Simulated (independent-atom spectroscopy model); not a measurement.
X-ray reflectivity of NbN / MgO

Calculated: specular X-ray reflectivity by Parratt recursion with Névot-Croce roughness and Henke factors; no beam divergence or background; θ is the grazing angle of incidence, not 2θ. Photon energy 8047.8 eV; layers from the top.

```tsv
layer	density (g/cm³)	thickness (nm)	roughness of its top (nm)
NbN	8.04	9.79	0.9
MgO	3.58	substrate	0.5
```

```
θ (°)  log₁₀ R
  0.1    -0.01
 0.15    -0.02
  0.2    -0.03
 0.25    -0.04
  0.3    -0.10
 0.35    -0.20
  0.4    -0.38
 0.45    -0.68
  0.5    -1.16
 0.55    -1.88
  0.6    -2.71
 0.65    -2.34
  0.7    -2.13
 0.75    -2.14
  0.8    -2.29
 0.85    -2.57
  0.9    -3.02
 0.95    -3.84
    1    -4.58
 1.05    -3.69
  1.1    -3.41
 1.15    -3.36
  1.2    -3.45
 1.25    -3.65
  1.3    -3.99
 1.35    -4.54
  1.4    -5.37
 1.45    -4.98
  1.5    -4.59
 1.55    -4.45
  1.6    -4.45
 1.65    -4.56
  1.7    -4.76
 1.75    -5.05
  1.8    -5.37
 1.85    -5.54
  1.9    -5.49
 1.95    -5.41
    2    -5.38
 2.05    -5.43
```

The reflectivity stays below one half from 0.4° on. Away from its ends the grid shows 4 minima deeper than 0.02 in log₁₀ R, and log₁₀ R is -5.4 at 2.05°.
